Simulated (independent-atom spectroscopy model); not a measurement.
X-ray reflectivity of IrO₂ / GaN

Simulated: specular X-ray reflectivity by Parratt recursion with Névot-Croce roughness and Henke factors; no beam divergence or background; θ is the grazing angle of incidence, not 2θ. Photon energy 8047.8 eV; layers from the top.

```tsv
layer	density (g/cm³)	thickness (nm)	roughness of its top (nm)
IrO₂	10.86	18.1	0.88
GaN	6.15	substrate	0.34
```

(θ (°), log₁₀ R): (0.100, -0.02), (0.150, -0.03), (0.200, -0.04), (0.250, -0.05), (0.300, -0.07), (0.350, -0.11), (0.400, -0.19), (0.450, -0.56), (0.500, -1.35), (0.550, -1.21), (0.600, -1.60), (0.650, -2.35), (0.700, -2.05), (0.750, -2.03), (0.800, -2.48), (0.850, -3.30), (0.900, -2.80), (0.950, -2.67), (1.000, -2.98), (1.050, -3.95), (1.100, -3.74), (1.150, -3.29), (1.200, -3.37), (1.250, -3.95), (1.300, -5.84), (1.350, -4.04), (1.400, -3.83), (1.450, -4.07), (1.500, -4.86), (1.550, -5.01), (1.600, -4.41), (1.650, -4.37), (1.700, -4.68), (1.750, -5.24), (1.800, -5.05), (1.850, -4.81), (1.900, -4.86), (1.950, -5.14), (2.000, -5.38), (2.050, -5.27), (2.100, -5.19), (2.150, -5.28), (2.200, -5.48), (2.250, -5.58), (2.300, -5.55), (2.350, -5.55), (2.400, -5.64), (2.450, -5.77), (2.500, -5.83), (2.550, -5.84), (2.600, -5.88), (2.650, -5.96), (2.700, -6.05), (2.750, -6.10), (2.800, -6.14), (2.850, -6.19), (2.900, -6.26), (2.950, -6.33), (3.000, -6.39), (3.050, -6.44)

The reflectivity stays below one half from 0.45° on. Away from its ends the grid shows 9 minima deeper than 0.02 in log₁₀ R, and log₁₀ R is -6.4 at 3.05°.
